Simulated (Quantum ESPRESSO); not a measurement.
Electric field gradients in TlI (changed cell)

```xyz
2
Lattice="4.2170 0.0000 0.0000 0.0000 4.2170 0.0000 0.0000 0.0000 4.2806" Properties=species:S:1:pos:R:3 pbc="T T T"
Tl     0.0000     0.0000     0.0000
I      2.1085     2.1085     2.1403
```
The cell was made here from a computed Materials Project entry: strained by +1 % along the cube axis and by -0.5 % across it, atoms relaxed (PBE without dispersion, pw.x of a modified build of Quantum ESPRESSO, symmetry kept). The parent is TlI in Pm-3m; whether this form has been observed was not checked. Stability against distortions was not tested.

Convention: |Vzz| is the largest principal value, η_Q = (Vxx − Vyy)/Vzz, |C_Q| = |eQVzz/h|. Cores are frozen. I had no test against all-electron runs. Spin–orbit coupling is left out, a limit on I.

Quadrupole moments taken as inputs (sizes, barn, from the tables of PySCF and pymatgen): ¹²⁷I 0.696.

Q: What do the calculations give at each independent site (field gradients by a PBE PAW density (pw.x of Quantum ESPRESSO, JTH datasets) with the all-electron reconstruction of Petrilli and co-workers, 20 Ha, k-mesh 5×5×5 through Γ)?

A: 
```tsv
site	site symmetry	Vzz (10²¹ V/m²)	η_Q	∣C_Q∣ (MHz)
Tl (atom 1)	4/mmm	under 0.2	–	–
I (atom 2)	4/mmm	1.44	0.00	24.3 (¹²⁷I)
```
